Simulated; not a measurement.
TaNO:
```
CELL_PARAMETERS angstrom
      4.95308     0.00000     0.00000
      0.00000     5.02311     0.00000
     -0.88358     0.00000     5.09637
ATOMIC_POSITIONS crystal
  Ta 0.29415 0.45374 0.71555
  Ta 0.70585 0.54626 0.28445
  Ta 0.70585 0.95374 0.78445
  Ta 0.29415 0.04626 0.21555
  N  0.44129 0.74401 0.98049
  N  0.55871 0.25599 0.01951
  N  0.55871 0.24401 0.51951
  N  0.44129 0.75599 0.48049
  O  0.06257 0.32673 0.34637
  O  0.93743 0.67327 0.65363
  O  0.93743 0.82673 0.15363
  O  0.06257 0.17327 0.84637
```

Relaxed with PBEsol. Special points in fractions of this cell's reciprocal vectors: Γ (0.000, 0.000, 0.000); Z (0.000, 0.500, 0.000); D (0.000, 0.500, 0.500); B (0.000, 0.000, 0.500); A (-0.500, 0.000, 0.500); E (-0.500, 0.500, 0.500); C2 (-0.500, 0.500, 0.000); Y2 (-0.500, 0.000, 0.000).

Problem. List the band energies nearest the valence-band maximum at these points for PBEsol with spin–orbit coupling in a plane-wave PAW code.

Solution. In eV from the valence-band maximum; about four levels below and three above (degenerate sets whole), none deeper than 8.9 eV; points with the same levels are listed once.

| k | below | above |
|---|---|---|
| Γ | -0.36 -0.36 0.00 0.00 | 2.11 2.11 2.79 2.79 |
| Z | -0.05 -0.05 -0.05 -0.05 | 2.64 2.64 2.64 2.64 |
| D | -0.64 -0.64 -0.57 -0.57 | 2.76 2.76 2.80 2.80 |
| B | -0.13 -0.13 -0.13 -0.13 | 2.77 2.77 2.77 2.77 |
| A | -0.42 -0.42 -0.42 -0.42 | 2.46 2.46 2.46 2.46 |
| E | -0.98 -0.98 -0.92 -0.92 | 2.51 2.51 2.53 2.53 |
| C2 | -0.19 -0.19 -0.19 -0.19 | 2.72 2.72 2.72 2.72 |
| Y2 | -0.54 -0.54 -0.24 -0.24 | 1.86 1.86 2.63 2.63 |

Space group P2_1/c. The workflow started from a Materials Project entry (that database holds measured and hypothetical structures alike); the Crystallography Open Database files this formula in space group No. 14, but the cells were not matched. Whether it is the stable phase at ambient conditions was not checked. The cell was relaxed with PBEsol under the symmetry of its start; its stability against distortions is not shown here. No spin polarisation was allowed.

Potentials: the later of the program's two PAW sets.
